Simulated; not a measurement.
With the unnamed program at the PBE level (PAW), SiO₂ in the trigonal phase (P3_121; Si on 3a, O on 6c) relaxes to a = 5.021 Å, c = 5.510 Å. Si has 4 nearest neighbours from 1.63 Å (tetrahedral); O has 2 nearest neighbours from 1.63 Å (bent). Its formation energy from the elements is -266 kJ/mol of atoms, with no fitted shifts.

It is gapped at this level: 5.68 eV (indirect). The valence maximum lies at K and the conduction minimum at Γ. Electrons at the band edge weigh 0.50 mₑ (isotropic).

The cell was relaxed with PBE under the symmetry of its start. The references are the lowest solids computed at this level, not always the standard phases (solids in place of the gases).

Potentials: the earlier of the program's two PAW sets.
